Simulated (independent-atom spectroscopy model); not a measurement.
**Photoelectron survey of Zn₂NCl**

Material: Zn₂NCl, density 4.441 g/cm³ (from a cell in the Crystallography Open Database). Peak areas are calculated for a homogeneous solid (computed cross sections, dipole angular factors, TPP-2M paths, tabulated binding energies of the elements, no chemical shifts). The TPP-2M gap parameter is set to 0, which shortens the paths if the solid is an insulator. Listed are full shells bound by more than 14 eV, with kinetic energy above 150 eV and area above 1 % of the strongest (a doublet is listed only if both partners pass the cuts on binding and kinetic energy, and then whole if its stronger partner passes 1 %); Auger lines and the 2s levels of N, O and F are left out, and shallow levels are bands in real solids.

Conditions: photon energy 1486.7 eV, 45° between source and analyser.

| binding energy (eV) | assignment | relative intensity |
| --- | --- | --- |
| 18.0 | Cl 3s | 1.0 |
| 88.6 | Zn 3p3/2 | 21.7 |
| 91.4 | Zn 3p1/2 | 11.3 |
| 139.8 | Zn 3s | 11.0 |
| 200.0 | Cl 2p3/2 | 8.6 |
| 202.0 | Cl 2p1/2 | 4.4 |
| 270.0 | Cl 2s | 8.3 |
| 401.6 | N 1s | 8.0 |
| 1021.8 | Zn 2p3/2 | 100.0 |
| 1044.9 | Zn 2p1/2 | 50.1 |
| 1196.2 | Zn 2s | 21.0 |

Question: How do the shares of the listed intensity compare with the atomic fractions?

Answer: Zn: 87.6 % of the intensity, 50.0 % of the atoms; Cl: 9.1 % of the intensity, 25.0 % of the atoms; N: 3.3 % of the intensity, 25.0 % of the atoms. Subshell cross sections and mean free paths differ from peak to peak.
